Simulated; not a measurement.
An input:

Input:
```yaml
crystal:
  lattice:
    - [4.2267171846, 0.0, 0.0]
    - [-2.1133585923, 3.6604444565, 0.0]
    - [0.0, 0.0, 7.041726153]
  atoms:
    - { symbol: La, position: [0.0, 0.0, 0.0] }
    - { symbol: Al, position: [0.3333333333, 0.6666666667, 0.6343577134] }
    - { symbol: Al, position: [0.6666666667, 0.3333333333, 0.3656422866] }
    - { symbol: Si, position: [0.3333333333, 0.6666666667, 0.274795466] }
    - { symbol: Si, position: [0.6666666667, 0.3333333333, 0.725204534] }
kpoints:
  mp_grid: { grid: [11, 11, 6] }
  band_path:
    path:
      - [[0.0, 0.0, 0.0], [0.5, 0.0, 0.0], [0.3333333333, 0.3333333333, 0.0], [0.0, 0.0, 0.0], [0.0, 0.0, 0.5], [0.5, 0.0, 0.5], [0.3333333333, 0.3333333333, 0.5], [0.0, 0.0, 0.5]]  # Γ-M-K-Γ-A-L-H-A
      - [[0.5, 0.0, 0.5], [0.5, 0.0, 0.0]]  # L-M
      - [[0.3333333333, 0.3333333333, 0.5], [0.3333333333, 0.3333333333, 0.0]]  # H-K
    npoints: 12
hamiltonian:
  xc: r2scan
  pseudopotentials: { kind: paw }
scf:
  n_extra_bands: 10
  convergence: { dr2_threshold: 0.0000000001 }
  occupations: { method: gaussian, width: 0.05 }
checkpoint: { write: metal.run }
output:
  forces: true
  stress: true
  eigenvalues: true
  cutoff_correction: 700 eV
  dos:
    e_range: [-15.0, 12.0]
    de: 0.05
    nscf_kmesh: { grid: [17, 17, 9] }
    projected: { site_lists: { cell: [Al, La, Si] } }
```

### Question
How many symmetry operations and irreducible k-points will the run report?

### Answer
12 operations, 84 of 726 k-points.

### Question
With a cutoff of 500 eV, how many plane waves at Γ?

### Answer
2779.

It took very roughly 2.7 core-minutes on shared server cores.

Space group P-3m1. The workflow started from a Materials Project entry (that database holds measured and hypothetical structures alike); the Crystallography Open Database copy checked does not list it. Whether it is the stable phase at ambient conditions was not checked. The r²SCAN relaxation kept the symmetry of its start; whether a distortion lowers the energy is not shown. Spin–orbit coupling is left out wherever it is not named.

Potentials: the later of the program's two PAW sets.

The program is a plane-wave DFT code.
